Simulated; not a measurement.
Structures of CsBa: which is lowest?

Plane-wave DFT with scalar-relativistic PAW potentials, cutoff 420 eV, Γ-centred meshes chosen by cell and gap, Gaussian smearing with energies taken to zero width. Every cell was relaxed (cell and atoms) in a run of its own, within the symmetry of its start. Functional: PBE.

Relaxed structures (starts from databases or built by putting these elements on another compound's sites):
A. Pm-3m, 2 atoms in the computed cell, a = 5.514 Å; sites (symmetry × multiplicity) Cs m-3m × 1, Ba m-3m × 1; start: built
B. P4/mmm, 2 atoms in the computed cell, a = 4.588 Å, c = 7.838 Å; sites (symmetry × multiplicity) Cs 4/mmm × 1, Ba 4/mmm × 1; start: built
C. R-3m, 2 atoms in the computed cell, a = 4.742 Å, c = 24.933 Å; sites (symmetry × multiplicity) Cs -3m × 3, Ba -3m × 3; start: built

Rank them by energy. Could pressure change the order?

| structure | group | E − E(lowest) (meV/atom) | V (Å³/atom) | gap on mesh (eV) |
| --- | --- | --- | --- | --- |
| C | R-3m | 0.0 | 80.93 | 0.00 |
| B | P4/mmm | 36 | 82.50 | 0.00 |
| A | Pm-3m | 89 | 83.81 | 0.00 |

C is lowest, 36 meV/atom under B. The lowest is also the densest of these, so pressure wouldn't bring one of the others in at first order. Other structures may lie lower than all of these, and vibrations aren't counted.

Spin-orbit coupling is left out, which matters for the bands of heavy elements.

Timing: 3 timed runs behind this (PBE cell relaxation; inputs of 2 atoms) took 34 to 43 s of wall time each, on one thread of Arm Neoverse V1 (where recorded). Launch command of the longest: `dft run input.yaml --threads 1 --pin off --max-ram 2560MiB --backend cpu --events-out ev --progress --plain --runs-dir out`. Some hosts were shared, and the program was a development build.
